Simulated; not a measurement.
With DFT-PBE with PAW potentials, YP in the rock salt structure (Fm-3m) relaxes to a = 5.670 Å. Y has 6 nearest neighbours from 2.84 Å (octahedral); P has 6 nearest neighbours from 2.84 Å (octahedral). Against the elements it lies at -1.67 eV/atom, with no fitted shifts.

Electronic character: metallic (no gap).

The workflow started from a Materials Project entry (that database holds measured and hypothetical structures alike); the Crystallography Open Database files this formula in space group No. 225, but the cells were not matched. Its standing as an ambient phase is unchecked. The cell was relaxed with PBE under the symmetry of its start; whether a distortion lowers the energy is not shown. No spin polarisation was allowed. The references are the lowest solids computed at this level, not always the standard phases. Scalar-relativistic: spin–orbit coupling is off unless named, which matters more the heavier the elements.

Potentials: the later of the program's two PAW sets.
